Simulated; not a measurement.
A starting guess for AlIr:

```xyz
4
Lattice="1.5364 -4.6716 0.0000 1.5364 4.6716 0.0000 0.0000 0.0000 3.8559" Properties=species:S:1:pos:R:3 pbc="T T T"
Al     1.5364    -1.2987     0.9640
Ir     1.5364    -3.9055     0.9640
Al     1.5364     1.2987     2.8920
Ir     1.5364     3.9055     2.8920
```

Question: What pressure and largest force component does the unnamed program at the PBE level (PAW) find here?

Answer: 29.4 GPa and 3.67 eV/Å.

Question: Cell and atoms are relaxed under the start's symmetry. What changes?

Answer: The volume grows by 3.2 % and the energy changes by -390 meV/atom; space group Cmcm. Structure at the end of this first relaxation, on an 11×11×9 k-mesh:
```xyz
4
Lattice="1.4222 -4.8158 0.0000 1.4222 4.8158 0.0000 0.0000 0.0000 4.1719" Properties=species:S:1:pos:R:3 pbc="T T T"
Al     1.4222    -0.8279     1.0430
Ir     1.4222    -3.3598     1.0430
Al     1.4222     0.8279     3.1289
Ir     1.4222     3.3598     3.1289
```

The start of the workflow was typed in or built on a structure type; neither database checked (COD, Materials Project) lists it. Its standing as an ambient phase is unchecked. Symmetry was held in the PBE relaxation; its stability against distortions is not shown here. The run is not spin-polarised. Scalar-relativistic: spin–orbit coupling is off unless named, which matters more the heavier the elements.

Potentials: the earlier of the program's two PAW sets.
